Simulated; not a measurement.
Formation energy of RaTe (CsCl-type structure)

Level of theory: DFT, r²SCAN, scalar-relativistic, no spin polarisation; plane waves to 600 eV with PAW datasets, 6×6×6 k-mesh, Gaussian smearing of 0.05 eV; PAW files: the program's generated set soft_2.

This is a trial structure: the heavier alkaline earths' oxides and chalcogenides take the rock-salt structure.

Symmetry: Pm-3m, No. 221, cubic system. Conventional cell: a = 4.345 Å, b = 4.345 Å, c = 4.345 Å, α = 90.00°, β = 90.00°, γ = 90.00°. Ra (site symmetry m-3m) is surrounded by 8 Te at 3.76 Å. Te (site symmetry m-3m) has 8 Ra at 3.76 Å as nearest neighbours. (Shells end 15 % past the nearest neighbour.)

The elements were computed in their standard states with the same datasets, cutoff and functional (metals past bismuth relaxed, though not below 94.5 % of their measured volumes, the rest of the way estimated from pressure and bulk modulus). Absolute energies hang on the potentials; compare differences alone.

Energy of the relaxed cell (2 atoms, smearing extrapolated to zero): -22365.982 eV. Elements, in eV/atom: Ra -15367.428, Te -6994.823.

Q: What is the formation energy?

A: [-22365.982 − (1 × -15367.428 + 1 × -6994.823)] / 2 = -1.87 eV/atom, or -180 kJ per mole of atoms.

The value is for 0 K, without zero-point energy. A negative value shows stability against the elements alone, not against other compounds or structures.

Bader charges against formal ones: Ra +1.43 (+2), Te −1.43 (−2). The cations give up 71 % of the formal charge; Bader charges stay under formal ones because the anions' density reaches into the cations' basins.

Formal charges Ra²⁺, Te²⁻ balance and leave closed shells on every ion, so a band insulator is expected, and the gap is 1.61 eV.

Semilocal functionals underestimate band gaps, commonly by a third or more. These numbers lack spin–orbit coupling.

Run times: 6 of the runs behind this (r2SCAN single point; inputs of 2 atoms) took 3.9 to 17 s of wall time each (median 4.1 s), on 2 threads of Arm Neoverse V2. Launch command: `dft run input.yaml --threads 2 --pin off --max-ram 3072MiB --backend cpu --events-out ev --progress --plain --runs-dir out`. The hosts were shared, and the program was a development build.
